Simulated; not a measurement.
TaOs3: what symmetry allows forces and stress to be

```
CELL_PARAMETERS angstrom
3.91497 0.00000 0.00000
0.00000 3.91497 0.00000
0.00000 0.00000 3.91497
ATOMIC_POSITIONS crystal
Ta 0.00000 0.00000 0.00000
Os 0.00000 0.50000 0.50000
Os 0.50000 0.00000 0.50000
Os 0.55747 0.50000 0.00000
```

Method: DFT PBEsol, scalar-relativistic, plane waves, PAW.

Cutoff 420 eV; k points 10×10×10 on the computed 4-atom cell (Γ-centred); Gaussian smearing, width 0.10 eV; no spin polarisation.

This distorted cell has space group Pmm2, with 4 operations.

**Question.** Without a calculation: in which directions can each atom feel a force?

**Answer.** A force must be left unchanged by every operation that keeps its atom in place, so it lies in the space that those operations leave fixed. Atoms that the group maps onto each other feel forces of one size.
```json
{"atom": "Ta1", "site symmetry": "mm2", "operations at the site": "4", "equivalent to atom": "1", "allowed force (Cartesian)": "along (1.00, 0.00, 0.00)"}
{"atom": "Os2", "site symmetry": "mm2", "operations at the site": "4", "equivalent to atom": "2", "allowed force (Cartesian)": "along (1.00, 0.00, 0.00)"}
{"atom": "Os3", "site symmetry": "mm2", "operations at the site": "4", "equivalent to atom": "3", "allowed force (Cartesian)": "along (1.00, 0.00, 0.00)"}
{"atom": "Os4", "site symmetry": "mm2", "operations at the site": "4", "equivalent to atom": "4", "allowed force (Cartesian)": "along (1.00, 0.00, 0.00)"}
```

That leaves 4 independent force components of 12, tied by 1 condition that the forces sum to zero, so 3 remain. A relaxation in this cell that keeps the symmetry moves the atoms in these directions alone.

**Question.** And the stress tensor?

**Answer.** It must be invariant under the point group, which leaves 3 independent components: yz, xz, xy vanish.

**Question.** Do the computed values obey this?

**Answer.** Yes. Forces (eV/Å):
```
Ta1  1.263  0.000  0.000
Os2  1.040  0.000  0.000
Os3  0.041  0.000  0.000
Os4 -2.344  0.000  0.000
```

Stress (GPa, compression positive, xx yy zz yz xz xy): -2.21 -1.36 -3.45 0.00 0.00 0.00. The program imposes the same operations on density, forces and stress, so this confirms the analysis and is no independent test of the calculation.

Spin–orbit coupling is left out, which can shift energies with elements as heavy as these.

Time and hardware: the PBEsol single point behind this (4 atoms in its input) took 31 s of wall time on one thread (processor not recorded). Launch command: `dft run input.yaml --threads 1 --pin off --max-ram 1331MiB --backend cpu --events-out ev --progress --plain --runs-dir out`. The program was a development build.
